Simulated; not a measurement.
Input file for the program:

Input:
```yaml
crystal:
  lattice:
    - [2.9191799574, 0.0, 0.0]
    - [0.0, 2.9191799574, 0.0]
    - [0.0, 0.0, 2.9191799574]
  atoms:
    - { symbol: Si, position: [0.5, 0.5, 0.5] }
    - { symbol: Os, position: [0.0, 0.0, 0.0] }
kpoints:
  mp_grid: { grid: [14, 14, 14] }
basis: { xc_grid: 2 }
hamiltonian:
  xc: lda
  pseudopotentials: { kind: paw }
scf:
  occupations: { method: gaussian, width: 0.05 }
relax:
  f_tol: 0.002
  max_steps: 60
  cell: { stress_tol: 0.015 }
output: { eigenvalues: true }
```

Output (shortened):

```
Pseudopotential: Si, paw, valence charge 4
Pseudopotential: Os, paw, valence charge 16
Functional definition: SPW92
Crystal: 2 atoms, lattice volume = 24.876 Å³
Basis set: ecut = 420 eV, 461 PW (Γ), exchange–correlation on 40×40×40 points (8 copies of the dense FFT grid, shifted against one another)
Bands: 14, of which v1, the nominal top of the filled ones, is band 10 counted from 1 (9 counted from 0)
Symmetry: 48 space group operations
Space group: Pm-3m (ITA 221), of the structure as read, at distance tolerance 2.9e-5 Å
k-points: 120 of 2744
SCF iter   1: F=—  HF=-11727.944024 eV  |F-HF|=—  |Δ(HF+E_count)|=         —  Δρ=8.86e-3  dr2=2.63e-2  ethr=1.77e-3  ⟨swp⟩=5.0  Hψ=9024  notcnv=0
preconditioner: auto → none
SCF iter   2: F=—  HF=-11727.940209 eV  |F-HF|=—  |Δ(HF+E_count)|=   3.82e-3  Δρ=5.61e-3  dr2=1.15e-2  ethr=1.31e-4  ⟨swp⟩=1.0  Hψ=2640  notcnv=0
SCF iter   3: F=—  HF=-11727.937279 eV  |F-HF|=—  |Δ(HF+E_count)|=   2.93e-3  Δρ=4.11e-4  dr2=1.01e-5  ethr=5.76e-5  ⟨swp⟩=2.2  Hψ=2634  notcnv=0
SCF iter   4: F=—  HF=-11727.937265 eV  |F-HF|=—  |Δ(HF+E_count)|=   1.35e-5  Δρ=4.37e-5  dr2=5.85e-7  ethr=5.03e-8  ⟨swp⟩=2.0  Hψ=2411  notcnv=0
iter 5 did not close the SCF: its close was put off for the readings that it lacked (scf_convergence_deferred on its scf_iter line)
SCF iter   5: F=-11727.937265 eV  HF=-11727.937265 eV  |F-HF|=3.05e-9  |Δ(HF+E_count)|=   1.34e-7  Δρ=5.83e-6  dr2=4.81e-9  ethr=2.92e-9  ⟨swp⟩=2.5  Hψ=2565  notcnv=0
SCF iter   6: F=-11727.937265 eV  HF=-11727.937265 eV  |F-HF|=2.00e-11  |Δ(HF+E_count)|=  9.95e-10  Δρ=9.43e-7  dr2=7.58e-11  ethr=2.41e-11  ⟨swp⟩=1.7  Hψ=5113  notcnv=0
SCF 1 converged in 6 iterations: F = -11727.937265 eV  dr2 = 7.58e-11
relax step   1: F+E_penalty+E_count = -11727.93726535 eV  Δ(F+E_penalty+E_count) = +0.000e0 eV  max|allowed force component| = 0.0 eV/Å  Δτ_max = 0.0000 Å  P = +0.021 GPa  Ω = 24.876 Å³  (6 SCF iters, dr2 threshold 1.00e-7 eV, accepted)
Crystal: 2 atoms, lattice volume = 24.878 Å³
iter 1 solved again at ethr=9.66e-12 eV; its pass at ethr=3.10e-3 eV (dr2=1.93e-9 eV) is discarded
SCF iter   1: F=—  HF=-11727.937265 eV  |F-HF|=—  |Δ(HF+E_count)|=         —  Δρ=4.17e-6  dr2=2.02e-9  ethr=9.66e-12  ⟨swp⟩=2.0  Hψ=10220  notcnv=0
preconditioner: auto → none
iter 2 did not close the SCF: its close was put off for the readings that it lacked (scf_convergence_deferred on its scf_iter line)
SCF iter   2: F=-11727.937265 eV  HF=-11727.937265 eV  |F-HF|=2.73e-11  |Δ(HF+E_count)|=  2.76e-10  Δρ=1.97e-6  dr2=3.86e-10  ethr=9.66e-12  ⟨swp⟩=1.3  Hψ=1727  notcnv=0
iter 3 did not close the SCF: its close was put off for the readings that it lacked (scf_convergence_deferred on its scf_iter line)
SCF iter   3: F=-11727.937265 eV  HF=-11727.937265 eV  |F-HF|=1.82e-12  |Δ(HF+E_count)|=  1.82e-12  Δρ=1.60e-7  dr2=6.08e-12  ethr=1.93e-12  ⟨swp⟩=2.0  Hψ=1865  notcnv=0
iter 4 did not close the SCF: its close was put off for the readings that it lacked (scf_convergence_deferred on its scf_iter line)
SCF iter   4: F=-11727.937265 eV  HF=-11727.937265 eV  |F-HF|=1.82e-12  |Δ(HF+E_count)|=  1.82e-12  Δρ=2.85e-8  dr2=7.87e-14  ethr=1.00e-12  ⟨swp⟩=1.0  Hψ=1680  notcnv=0
iter 5 did not close the SCF: its close was put off for the readings that it lacked (scf_convergence_deferred on its scf_iter line)
SCF iter   5: F=-11727.937265 eV  HF=-11727.937265 eV  |F-HF|=3.64e-12  |Δ(HF+E_count)|=  1.82e-12  Δρ=4.48e-9  dr2=2.00e-15  ethr=1.00e-12  ⟨swp⟩=1.0  Hψ=1680  notcnv=0
SCF iter   6: F=-11727.937265 eV  HF=-11727.937265 eV  |F-HF|=0.00e0  |Δ(HF+E_count)|=    0.00e0  Δρ=1.20e-9  dr2=4.70e-16  ethr=1.00e-12  ⟨swp⟩=1.0  Hψ=3840  notcnv=0
SCF 2 converged in 6 iterations: F = -11727.937265 eV  dr2 = 4.70e-16
relax step   2: F+E_penalty+E_count = -11727.93726459 eV  Δ(F+E_penalty+E_count) = +7.604e-7 eV  max|allowed force component| = 0.0 eV/Å  Δτ_max = 0.0000 Å  P = -0.008 GPa  Ω = 24.878 Å³  energy of the carried Pulay correction = -8.565e-7 eV  (6 SCF iters, …
Crystal: 2 atoms, lattice volume = 24.878 Å³
iter 1 solved again at ethr=6.16e-8 eV; its pass at ethr=3.10e-3 eV (dr2=1.23e-5 eV) is discarded
SCF iter   1: F=—  HF=-11727.937265 eV  |F-HF|=—  |Δ(HF+E_count)|=         —  Δρ=5.56e-7  dr2=1.66e-11  ethr=6.16e-8  ⟨swp⟩=2.8  Hψ=13072  notcnv=0
preconditioner: auto → none
SCF iter   2: F=—  HF=-11727.937267 eV  |F-HF|=—  |Δ(HF+E_count)|=   1.99e-6  Δρ=2.91e-7  dr2=4.74e-12  ethr=1.00e-12  ⟨swp⟩=2.8  Hψ=3114  notcnv=0
iter 3 did not close the SCF: its close was put off for the readings that it lacked (scf_convergence_deferred on its scf_iter line)
SCF iter   3: F=-11727.937267 eV  HF=-11727.937267 eV  |F-HF|=1.82e-12  |Δ(HF+E_count)|=  7.28e-12  Δρ=1.35e-7  dr2=6.76e-13  ethr=1.00e-12  ⟨swp⟩=1.0  Hψ=1680  notcnv=0
iter 4 did not close the SCF: its close was put off for the readings that it lacked (scf_convergence_deferred on its scf_iter line)
SCF iter   4: F=-11727.937267 eV  HF=-11727.937267 eV  |F-HF|=1.82e-12  |Δ(HF+E_count)|=    0.00e0  Δρ=8.19e-9  dr2=1.43e-14  ethr=1.00e-12  ⟨swp⟩=1.0  Hψ=1680  notcnv=0
iter 5 did not close the SCF: its close was put off for the readings that it lacked (scf_convergence_deferred on its scf_iter line)
SCF iter   5: F=-11727.937267 eV  HF=-11727.937267 eV  |F-HF|=0.00e0  |Δ(HF+E_count)|=    0.00e0  Δρ=3.29e-9  dr2=2.68e-15  ethr=1.00e-12  ⟨swp⟩=1.0  Hψ=1680  notcnv=0
iter 6 did not close the SCF: its close was put off for the readings that it lacked (scf_convergence_deferred on its scf_iter line)
SCF iter   6: F=-11727.937267 eV  HF=-11727.937267 eV  |F-HF|=0.00e0  |Δ(HF+E_count)|=  7.28e-12  Δρ=6.94e-10  dr2=1.07e-16  ethr=1.00e-12  ⟨swp⟩=1.0  Hψ=1680  notcnv=0
SCF iter   7: F=-11727.937267 eV  HF=-11727.937267 eV  |F-HF|=1.82e-12  |Δ(HF+E_count)|=  7.28e-12  Δρ=2.38e-10  dr2=1.12e-17  ethr=1.00e-12  ⟨swp⟩=1.1  Hψ=3848  notcnv=0
SCF 3 converged in 7 iterations: F = -11727.937267 eV  dr2 = 1.12e-17
relax step   3: F+E_penalty+E_count = -11727.93726727 eV  Δ(F+E_penalty+E_count) = -2.685e-6 eV  max|allowed force component| = 0.0 eV/Å  Δτ_max = 0.0000 Å  P = -0.008 GPa  Ω = 24.878 Å³  stress off target by 7.74e-3 GPa  SCF on the basis re-selected at this …
basis re-selected at this cell: Δ(F+E_penalty+E_count) = -2.685e-6 eV, ΔP =  0.000 GPa vs the last step
the relaxation is at rest under the 48 symmetry operations that the run kept from its start: a minimum is not shown …
SCF converged after 7 iterations
Stability not checked: this state was not tested for a lower state beside it, because too few of the mixer's solves of this state at the end of the SCF gave a …
Free energy (F): -11727.937267 eV
Harris-Foulkes:  -11727.937267 eV  (|F-HF|=1.82e-12)
Internal energy: -11727.936320 eV  (E = F + TS)
E sigma→0 (E₀):  -11727.936793 eV
Entropy (-TS):   -0.000948 eV (-0.474 meV/atom)
Fermi energy:    21.034199 eV
--- Per-component energies (eV) ---
  E_band       = -88.110582
  E_kinetic    = 614.268788
  E_local      = -1139.444929  (includes V_loc(G=0)·N_el)
  E_nonlocal   = 30.403709
  E_hartree    = 481.510855
  E_xc         = -324.162506
  E_vxc        = -336.647067  (∫ρ·V_xc dr)
  E_paw        = -9234.435644  (= ΣΔE_a)
  E_vpaw       = -219.712709  (= ΣTr[D̂ρ^β])
  E_aug_tail   = -0.000083  (compensation charges beyond the density's cutoff)
  E_ewald      = -2156.523573
  E_core_change = 0.447065  (= ΣΔE_core)
  E_smearing   = -0.000948  (= −TS)
  E_closure    = 0.000000  (closes the sum)
  Σ components = -11727.937267   (vs F -11727.937267, Δ=0.00e0)
  [band-id]    e_kinetic+e_local+e_nonlocal+2·e_hartree+e_vxc+e_vpaw+e_augmentation_tail = -88.110582   (vs E_band -88.110582, Δ=-1.08e-7)
--- Forces (eV/Å), atoms counted from 1 ---
  atom   1  Si     0.00000000     0.00000000     0.00000000
  atom   2  Os     0.00000000     0.00000000     0.00000000
  max |Σ_I F_I| component: 0.0 eV/Å
--- Stress (GPa, compression-positive) ---
       -0.007736       0.000000       0.000000
        0.000000      -0.007736       0.000000
        0.000000       0.000000      -0.007736
  P = ⅓ Tr σ = -0.0077 GPa (-0.077 kbar)
--- Band table (eV; the first three rows and the last of 120) ---
  k-point 0: bands = ["-65.2744", "-24.6226", "-24.6226", "-24.6226", "6.6758", "15.1683", "15.1683", "20.3793", "20.3793", "20.3793", "23.1629", "23.1629", "23.1629", "30.4711"]
  k-point 1: bands = ["-65.2738", "-24.6377", "-24.6213", "-24.6213", "6.7855", "15.1870", "15.2134", "20.0599", "20.0599", "20.4006", "22.7838", "23.5483", "23.5483", "30.6089"]
  k-point 2: bands = ["-65.2720", "-24.6799", "-24.6177", "-24.6177", "7.1092", "15.1805", "15.3435", "19.4063", "19.4063", "20.4608", "22.0166", "24.4044", "24.4044", "29.7046"]
  k-point 119: bands = ["-65.2373", "-24.8488", "-24.8488", "-24.8488", "13.2194", "13.2194", "13.2194", "17.3746", "22.5823", "22.5823", "23.2460", "23.2460", "23.2460", "28.8019"]
--- Relaxed structure (2 steps of the walk, 2 accepted, 1 SCFs on fresh bases) ---
  F+E_penalty+E_count = -11727.93726727 eV   max|allowed force component| = 0.0 eV/Å   (the final SCF, on the basis selected at the relaxed cell)
  cell:  # Å, volume = 24.8784 Å³
    - [2.919269075650279, 0.0, 0.0]
    - [0.0, 2.919269075650279, 0.0]
    - [0.0, 0.0, 2.919269075650279]
  atoms:
    - { symbol: Si, position: [0.5, 0.5, 0.5] }
    - { symbol: Os, position: [0.0, 6.5540306908503575e-43, -6.5540306908503575e-43] }
```

Cost: roughly 5 core-seconds on shared cores.

The first step of the workflow began from a Materials Project structure, measured or hypothetical; the Crystallography Open Database copy checked does not list it. COD files the formula under space group No. 198. Its standing as an ambient phase is unchecked. The cell was relaxed with LDA under the symmetry of its start; its stability against distortions is not shown here. The run is not spin-polarised. Scalar-relativistic: spin–orbit coupling is off unless named, which matters more the heavier the elements.

Potentials: the later of the program's two PAW sets.

The program is a plane-wave DFT code.
